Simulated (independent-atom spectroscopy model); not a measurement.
Model calculation of the angle-resolved photoelectron peak ratio of a uniform film on a substrate, with effective attenuation lengths from TPP-2M inelastic mean free paths (nominal band gaps) corrected for elastic scattering by the single-scattering albedo, Dirac-Hartree-Slater cross sections, magic-angle geometry in the dipole approximation. Angles are from the surface normal. Film TiN (5.07 g/cm³) on Si (2.33 g/cm³), photon energy 1486.7 eV, peaks Ti 2p3/2 (film) and Si 2s (substrate).

Attenuation lengths: 1.66 nm for the film peak in the film, 2.08 nm for the substrate peak in the film and 2.75 nm in the substrate.

Problem. The model is R = R∞·[1 − exp(−d/(L_f cos θ))]/exp(−d/(L_s cos θ)), with L_f and L_s the lengths of the film and substrate peaks in the film, and R∞ = 3.185 the ratio of the two bulk signals. How thick is the film?

```
emission angle (°)  film/substrate ratio
                 0                  45.3
                10                  47.3
                20                  54.2
                30                  69.7
                40                   105
                45                   142
                50                   208
```

Solution. d = 5.6 nm. At normal emission 1 − exp(−d/L_f) = 0.965 and exp(−d/L_s) = 0.0679, which gives R ≈ 45.3.
